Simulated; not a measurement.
A generated cell, not matched to a known phase here, of MgSi: Cmcm (No. 63), oS16; a = 4.1861 Å, b = 18.2126 Å, c = 3.7260 Å, α = β = γ = 90.00°; Si 4c (0.000, 0.155, 0.250); Mg 4c (0.000, 0.304, 0.250); Si 4c (0.000, 0.063, 0.750); Mg 4c (0.000, 0.559, 0.250). These are PBEsol (plane waves to 420 eV, PAW, scalar-relativistic) values and carry that method's errors. Element references, the lowest calculated here: Si (Fd-3m), Mg (P6₃/mmc).

Total energies (eV/atom, σ → 0; comparable only within this code, potentials and settings):

```csv
phase,E (eV/atom)
MgSi (Cmcm),-1266.777
Si (Fd-3m),-621.492
Mg (P6₃/mmc),-1912.052
```

Question: What is the formation energy of this Cmcm form of MgSi from the elements?

Answer: E_f = -1266.777 − [1 × (-1912.052) + 1 × (-621.492)] / 2 = 0.00 eV/atom (0.0 eV per formula unit).

A lower structure of this composition may exist.

Static energies, no anion corrections, no zero-point energy. Values are rounded to 0.01 eV/atom. Not shown to be the ambient phase of their composition (a lower form may be missing, and a cell relaxed within its start's symmetry can be a saddle point): MgSi (Cmcm). The compounds carry no spin polarisation.
